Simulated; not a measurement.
A run. Input:

Input:
```yaml
crystal:
  lattice:
    - [3.0423606982, 0.0, 0.0]
    - [0.0, 3.0423606982, 0.0]
    - [0.0, 0.0, 3.4002352022]
  atoms:
    - { symbol: Ta, position: [0.5, 0.5, 0.5] }
    - { symbol: Ru, position: [0.0, 0.0, 0.0] }
kpoints:
  mp_grid: { grid: [13, 13, 12] }
hamiltonian:
  xc: r2scan
  pseudopotentials: { kind: paw }
scf:
  occupations: { method: gaussian, width: 0.1 }
relax:
  f_tol: 0.01
  max_steps: 60
  cell: { stress_tol: 0.015 }
output: { eigenvalues: true }
```

Output (shortened):

```
Pseudopotential: Ta, paw, valence charge 13
Pseudopotential: Ru, paw, valence charge 16
Functional definition: r2SCAN
Crystal: 2 atoms, lattice volume = 31.472 Å³
Basis set: ecut = 500 eV, 805 PW (Γ), exchange–correlation on 96×96×100 points (64 copies of the dense FFT grid, shifted against one another)
Bands: 19, of which v1, the nominal top of the filled ones, is band 15 counted from 1 (14 counted from 0)
Symmetry: 16 space group operations
Space group: P4/mmm (ITA 123), of the structure as read, at distance tolerance 3.2e-5 Å
k-points: 196 of 2028
SCF iter   1: F=—  HF=-15835.710971 eV  |F-HF|=—  |Δ(HF+E_count)|=         —  Δρ=8.43e-3  dr2=1.32e-2  dr2_τ=3.17e-2  ethr=1.77e-3  ⟨swp⟩=5.2  Hψ=16612  notcnv=0
preconditioner: auto → none
SCF iter   2: F=—  HF=-15835.730820 eV  |F-HF|=—  |Δ(HF+E_count)|=   1.98e-2  Δρ=5.41e-3  dr2=5.78e-3  dr2_τ=4.48e-4  ethr=4.55e-5  ⟨swp⟩=2.3  Hψ=7682  notcnv=0
SCF iter   3: F=—  HF=-15835.731621 eV  |F-HF|=—  |Δ(HF+E_count)|=   8.01e-4  Δρ=2.28e-3  dr2=2.98e-3  dr2_τ=1.80e-4  ethr=1.99e-5  ⟨swp⟩=2.6  Hψ=6288  notcnv=0
SCF iter   4: F=—  HF=-15835.731563 eV  |F-HF|=—  |Δ(HF+E_count)|=   5.75e-5  Δρ=2.12e-3  dr2=2.23e-3  dr2_τ=2.52e-4  ethr=1.03e-5  ⟨swp⟩=2.0  Hψ=4845  notcnv=0
SCF iter   5: F=—  HF=-15835.731359 eV  |F-HF|=—  |Δ(HF+E_count)|=   2.04e-4  Δρ=1.07e-3  dr2=5.45e-4  dr2_τ=2.50e-6  ethr=7.69e-6  ⟨swp⟩=1.0  Hψ=3671  notcnv=0
SCF iter   6: F=—  HF=-15835.731300 eV  |F-HF|=—  |Δ(HF+E_count)|=   5.88e-5  Δρ=3.45e-4  dr2=6.35e-5  dr2_τ=6.26e-7  ethr=1.88e-6  ⟨swp⟩=1.1  Hψ=3695  notcnv=0
SCF iter   7: F=—  HF=-15835.731295 eV  |F-HF|=—  |Δ(HF+E_count)|=   5.62e-6  Δρ=6.24e-5  dr2=2.34e-6  dr2_τ=2.60e-8  ethr=2.19e-7  ⟨swp⟩=1.4  Hψ=3764  notcnv=0
SCF iter   8: F=-15835.731294 eV  HF=-15835.731294 eV  |F-HF|=2.13e-8  |Δ(HF+E_count)|=   1.03e-7  Δρ=6.92e-6  dr2=2.63e-8  dr2_τ=8.46e-10  ethr=3.45e-10  ⟨swp⟩=4.9  Hψ=15964  notcnv=0
SCF 1 converged in 8 iterations: F = -15835.731294 eV  dr2 = 2.63e-8
relax step   1: F+E_penalty+E_count = -15835.73129447 eV  Δ(F+E_penalty+E_count) = +0.000e0 eV  max|allowed force component| = 0.0 eV/Å  Δτ_max = 0.0000 Å  P = -0.195 GPa  Ω = 31.472 Å³  (8 SCF iters, dr2 threshold 1.00e-7 eV, accepted)
Crystal: 2 atoms, lattice volume = 31.407 Å³
iter 1 solved again at ethr=1.79e-6 eV; its pass at ethr=3.10e-3 eV (dr2=5.20e-4 eV) is discarded
SCF iter   1: F=—  HF=-15835.729434 eV  |F-HF|=—  |Δ(HF+E_count)|=         —  Δρ=1.09e-3  dr2=4.61e-4  dr2_τ=1.75e-3  ethr=1.79e-6  ⟨swp⟩=2.0  Hψ=20662  notcnv=0
preconditioner: auto → none
SCF iter   2: F=—  HF=-15835.731593 eV  |F-HF|=—  |Δ(HF+E_count)|=   2.16e-3  Δρ=2.29e-3  dr2=2.83e-3  dr2_τ=2.43e-4  ethr=1.59e-6  ⟨swp⟩=2.0  Hψ=6614  notcnv=0  recentre
SCF iter   3: F=—  HF=-15835.731242 eV  |F-HF|=—  |Δ(HF+E_count)|=   3.51e-4  Δρ=5.92e-4  dr2=5.65e-5  dr2_τ=3.93e-6  ethr=1.59e-6  ⟨swp⟩=2.0  Hψ=5040  notcnv=0
SCF iter   4: F=—  HF=-15835.731262 eV  |F-HF|=—  |Δ(HF+E_count)|=   2.00e-5  Δρ=3.14e-4  dr2=1.01e-5  dr2_τ=1.98e-6  ethr=1.95e-7  ⟨swp⟩=1.1  Hψ=3771  notcnv=0
SCF iter   5: F=—  HF=-15835.731270 eV  |F-HF|=—  |Δ(HF+E_count)|=   8.63e-6  Δρ=2.87e-5  dr2=2.13e-7  dr2_τ=2.27e-8  ethr=3.49e-8  ⟨swp⟩=2.4  Hψ=6260  notcnv=0
SCF iter   6: F=-15835.731270 eV  HF=-15835.731270 eV  |F-HF|=8.73e-9  |Δ(HF+E_count)|=   2.65e-8  Δρ=2.12e-5  dr2=1.10e-7  dr2_τ=4.02e-9  ethr=6.90e-10  ⟨swp⟩=4.3  Hψ=13049  notcnv=0
SCF 2 converged in 6 iterations: F = -15835.731270 eV  dr2 = 1.10e-7
relax step   2: F+E_penalty+E_count = -15835.73127041 eV  Δ(F+E_penalty+E_count) = +2.407e-5 eV  max|allowed force component| = 0.0 eV/Å  Δτ_max = 0.0000 Å  P = +0.335 GPa  Ω = 31.407 Å³  energy of the carried Pulay correction = +3.802e-5 eV  (6 SCF iters, …
Crystal: 2 atoms, lattice volume = 31.450 Å³
iter 1 solved again at ethr=5.92e-7 eV; its pass at ethr=3.10e-3 eV (dr2=1.72e-4 eV) is discarded
SCF iter   1: F=—  HF=-15835.730948 eV  |F-HF|=—  |Δ(HF+E_count)|=         —  Δρ=6.46e-4  dr2=1.80e-4  dr2_τ=5.13e-4  ethr=5.92e-7  ⟨swp⟩=2.4  Hψ=19901  notcnv=0
preconditioner: auto → none
SCF iter   2: F=—  HF=-15835.731633 eV  |F-HF|=—  |Δ(HF+E_count)|=   6.85e-4  Δρ=1.48e-3  dr2=1.20e-3  dr2_τ=1.02e-4  ethr=5.92e-7  ⟨swp⟩=2.0  Hψ=6619  notcnv=0  recentre
SCF iter   3: F=—  HF=-15835.731486 eV  |F-HF|=—  |Δ(HF+E_count)|=   1.47e-4  Δρ=3.21e-4  dr2=1.60e-5  dr2_τ=1.10e-6  ethr=5.92e-7  ⟨swp⟩=2.0  Hψ=5028  notcnv=0
SCF iter   4: F=—  HF=-15835.731492 eV  |F-HF|=—  |Δ(HF+E_count)|=   5.74e-6  Δρ=1.56e-4  dr2=2.49e-6  dr2_τ=5.35e-7  ethr=5.50e-8  ⟨swp⟩=1.2  Hψ=3887  notcnv=0
SCF iter   5: F=—  HF=-15835.731495 eV  |F-HF|=—  |Δ(HF+E_count)|=   3.64e-6  Δρ=2.06e-5  dr2=1.15e-7  dr2_τ=1.15e-8  ethr=8.57e-9  ⟨swp⟩=2.1  Hψ=6026  notcnv=0
SCF iter   6: F=—  HF=-15835.731495 eV  |F-HF|=—  |Δ(HF+E_count)|=   1.86e-8  Δρ=1.64e-5  dr2=6.46e-8  dr2_τ=2.40e-9  ethr=3.97e-10  ⟨swp⟩=1.5  Hψ=3834  notcnv=0
SCF iter   7: F=—  HF=-15835.731495 eV  |F-HF|=—  |Δ(HF+E_count)|=  4.47e-10  Δρ=7.97e-6  dr2=1.55e-8  dr2_τ=6.61e-10  ethr=2.23e-10  ⟨swp⟩=1.0  Hψ=3724  notcnv=0
SCF iter   8: F=—  HF=-15835.731495 eV  |F-HF|=—  |Δ(HF+E_count)|=  4.95e-10  Δρ=3.98e-6  dr2=3.69e-9  dr2_τ=1.75e-10  ethr=5.35e-11  ⟨swp⟩=1.0  Hψ=3724  notcnv=0
SCF iter  11: F=-15835.731495 eV  HF=-15835.731495 eV  |F-HF|=3.64e-12  |Δ(HF+E_count)|=  7.28e-12  Δρ=1.24e-8  dr2=4.45e-14  dr2_τ=4.97e-15  ethr=1.00e-12  ⟨swp⟩=5.0  Hψ=14744  notcnv=0
the search or the solves at the SCF's close seem to have found levels that the self-consistency loop had missed (the run counts 1) …
SCF 3 converged in 11 iterations: F = -15835.731495 eV  dr2 = 4.45e-14
relax step   3: F+E_penalty+E_count = -15835.73149529 eV  Δ(F+E_penalty+E_count) = -2.008e-4 eV  max|allowed force component| = 0.0 eV/Å  Δτ_max = 0.0000 Å  P = -0.017 GPa  Ω = 31.450 Å³  energy of the carried Pulay correction = +1.349e-5 eV  (11 SCF iters, accepted)
Crystal: 2 atoms, lattice volume = 31.448 Å³
iter 1 solved again at ethr=1.48e-9 eV; its pass at ethr=3.10e-3 eV (dr2=4.28e-7 eV) is discarded
SCF iter   1: F=—  HF=-15835.731496 eV  |F-HF|=—  |Δ(HF+E_count)|=         —  Δρ=2.72e-5  dr2=4.26e-7  dr2_τ=3.46e-7  ethr=1.48e-9  ⟨swp⟩=2.0  Hψ=19539  notcnv=0
preconditioner: auto → none
SCF iter   2: F=—  HF=-15835.731497 eV  |F-HF|=—  |Δ(HF+E_count)|=   7.72e-7  Δρ=7.53e-5  dr2=3.20e-6  dr2_τ=2.68e-7  ethr=1.47e-9  ⟨swp⟩=2.0  Hψ=6232  notcnv=0  recentre
SCF iter   3: F=—  HF=-15835.731497 eV  |F-HF|=—  |Δ(HF+E_count)|=   3.94e-7  Δρ=6.04e-6  dr2=5.99e-9  dr2_τ=6.12e-10  ethr=1.47e-9  ⟨swp⟩=2.0  Hψ=5027  notcnv=0
SCF iter   4: F=-15835.731497 eV  HF=-15835.731497 eV  |F-HF|=3.53e-10  |Δ(HF+E_count)|=   2.68e-9  Δρ=1.96e-6  dr2=7.94e-10  dr2_τ=2.02e-10  ethr=5.57e-12  ⟨swp⟩=4.9  Hψ=13909  notcnv=0
SCF 4 converged in 4 iterations: F = -15835.731497 eV  dr2 = 7.94e-10
relax step   4: F+E_penalty+E_count = -15835.73149684 eV  Δ(F+E_penalty+E_count) = -1.547e-6 eV  max|allowed force component| = 0.0 eV/Å  Δτ_max = 0.0000 Å  P = +0.005 GPa  Ω = 31.448 Å³  energy of the carried Pulay correction = +1.488e-5 eV  (4 SCF iters, …
Crystal: 2 atoms, lattice volume = 31.448 Å³
iter 1 solved again at ethr=5.48e-8 eV; its pass at ethr=3.10e-3 eV (dr2=1.59e-5 eV) is discarded
SCF iter   1: F=—  HF=-15835.731467 eV  |F-HF|=—  |Δ(HF+E_count)|=         —  Δρ=1.16e-4  dr2=7.80e-8  dr2_τ=3.61e-8  ethr=5.48e-8  ⟨swp⟩=3.2  Hψ=27309  notcnv=0
preconditioner: auto → none
SCF iter   2: F=—  HF=-15835.731479 eV  |F-HF|=—  |Δ(HF+E_count)|=   1.27e-5  Δρ=5.82e-5  dr2=2.12e-8  dr2_τ=2.51e-7  ethr=2.69e-10  ⟨swp⟩=2.0  Hψ=5864  notcnv=0
SCF iter   3: F=—  HF=-15835.731483 eV  |F-HF|=—  |Δ(HF+E_count)|=   3.86e-6  Δρ=1.74e-5  dr2=1.58e-7  dr2_τ=1.24e-8  ethr=7.31e-11  ⟨swp⟩=2.0  Hψ=6349  notcnv=0  recentre
SCF iter   4: F=—  HF=-15835.731483 eV  |F-HF|=—  |Δ(HF+E_count)|=   1.41e-9  Δρ=2.15e-6  dr2=1.05e-9  dr2_τ=3.08e-10  ethr=7.31e-11  ⟨swp⟩=2.1  Hψ=5181  notcnv=0
SCF iter   5: F=—  HF=-15835.731483 eV  |F-HF|=—  |Δ(HF+E_count)|=   2.61e-9  Δρ=5.79e-7  dr2=2.66e-11  dr2_τ=7.89e-12  ethr=3.64e-12  ⟨swp⟩=2.1  Hψ=5530  notcnv=0
SCF iter   6: F=-15835.731483 eV  HF=-15835.731483 eV  |F-HF|=0.00e0  |Δ(HF+E_count)|=  1.27e-10  Δρ=5.08e-8  dr2=4.30e-13  dr2_τ=7.14e-13  ethr=1.00e-12  ⟨swp⟩=4.9  Hψ=17622  notcnv=0
SCF 5 converged in 6 iterations: F = -15835.731483 eV  dr2 = 4.30e-13
relax step   5: F+E_penalty+E_count = -15835.73148324 eV  Δ(F+E_penalty+E_count) = +1.360e-5 eV  max|allowed force component| = 0.0 eV/Å  Δτ_max = 0.0000 Å  P = +0.005 GPa  Ω = 31.448 Å³  stress off target by 5.45e-3 GPa  SCF on the basis re-selected at this …
basis re-selected at this cell: Δ(F+E_penalty+E_count) = +1.360e-5 eV, ΔP =  0.000 GPa vs the last step
the relaxation is at rest under the 16 symmetry operations that the run kept from its start: a minimum is not shown …
SCF converged after 6 iterations
Free energy (F): -15835.731483 eV
Harris-Foulkes:  -15835.731483 eV  (|F-HF|=0.00e0)
Internal energy: -15835.721842 eV  (E = F + TS)
E sigma→0 (E₀):  -15835.726663 eV
Entropy (-TS):   -0.009641 eV (-4.821 meV/atom)
Fermi energy:    21.484345 eV
--- Per-component energies (eV) ---
  E_band       = -197.438288
  E_kinetic    = 881.354616
  E_local      = -1915.141769  (includes V_loc(G=0)·N_el)
  E_nonlocal   = 357.221511
  E_hartree    = 643.781290
  E_xc         = -389.098772
  E_vxc        = -489.614190  (∫ρ·V_xc dr)
  E_paw        = -11901.865089  (= ΣΔE_a)
  E_vpaw       = -348.877635  (= ΣTr[D̂ρ^β])
  E_aug_tail   = 0.000164  (compensation charges beyond the density's cutoff)
  E_vtau       = 30.056460  (kinetic-family band-sum trace: ∫τ·v_τ [+ j·A + Jᵃ·Aᵃ] dr)
  E_ewald      = -3510.906558
  E_core_change = -1.067236  (= ΣΔE_core)
  E_smearing   = -0.009641  (= −TS)
  E_closure    = 0.000000  (closes the sum)
  Σ components = -15835.731483   (vs F -15835.731483, Δ=0.00e0)
  [band-id]    e_kinetic+e_local+e_nonlocal+2·e_hartree+e_vxc+e_vpaw+e_augmentation_tail+e_vtau = -197.438263   (vs E_band -197.438288, Δ=2.52e-5)
--- Forces (eV/Å), atoms counted from 1 ---
  atom   1  Ta     0.00000000     0.00000000     0.00000000
  atom   2  Ru     0.00000000     0.00000000     0.00000000
  max |Σ_I F_I| component: 0.0 eV/Å
--- Stress (GPa, compression-positive) ---
        0.005455       0.000000       0.000000
        0.000000       0.005455       0.000000
        0.000000       0.000000       0.003049
  P = ⅓ Tr σ = 0.0047 GPa (0.047 kbar)
--- Band table (eV; the first three rows and the last of 196) ---
  k-point 0: bands = ["-53.6714", "-48.8568", "-22.8842", "-22.8435", "-22.8435", "-14.6141", "-14.4683", "-14.4683", "12.3463", "15.3311", "15.5745", "18.9637", "18.9637", "19.8549", "22.0055", "23.4562", "26.0309", "26.0897", "26.0897"]
  k-point 1: bands = ["-53.6710", "-48.8567", "-22.8867", "-22.8426", "-22.8426", "-14.6284", "-14.4692", "-14.4692", "12.4873", "15.4266", "15.6453", "18.9841", "18.9841", "19.8917", "21.8332", "23.4318", "25.6949", "25.6949", "25.9510"]
  k-point 2: bands = ["-53.6699", "-48.8566", "-22.8936", "-22.8403", "-22.8403", "-14.6675", "-14.4716", "-14.4716", "12.8983", "15.6909", "15.8553", "19.0471", "19.0471", "19.9965", "21.3587", "23.3206", "24.8385", "24.8385", "25.7305"]
  k-point 195: bands = ["-53.6385", "-48.8064", "-22.9908", "-22.9900", "-22.8915", "-14.8986", "-14.8970", "-14.7240", "17.2825", "17.6375", "17.7728", "18.2389", "18.7176", "18.7254", "21.1557", "21.9636", "25.4993", "26.6837", "29.7695"]
--- Relaxed structure (4 steps of the walk, 3 accepted, 1 SCFs on fresh bases) ---
  F+E_penalty+E_count = -15835.73148324 eV   max|allowed force component| = 0.0 eV/Å   (the final SCF, on the basis selected at the relaxed cell)
  cell:  # Å, volume = 31.4476 Å³
    - [3.045519985516489, 0.0, 0.0]
    - [0.0, 3.045519985516489, 0.0]
    - [0.0, 0.0, 3.3905090780720823]
  atoms:
    - { symbol: Ta, position: [0.5, 0.5, 0.5] }
    - { symbol: Ru, position: [0.0, 0.0, 0.0] }
```

Cost: very roughly 60 core-seconds on shared cores.

The first step of the workflow began from a Materials Project structure, measured or hypothetical; the Crystallography Open Database files this formula in space group No. 123, but the cells were not matched. Whether it is the stable phase at ambient conditions was not checked. The r²SCAN relaxation kept the symmetry of its start; whether a distortion lowers the energy is not shown. No spin polarisation was allowed. Spin–orbit coupling is left out wherever it is not named.

Potentials: the later of the program's two PAW sets.

The program is a plane-wave DFT code.
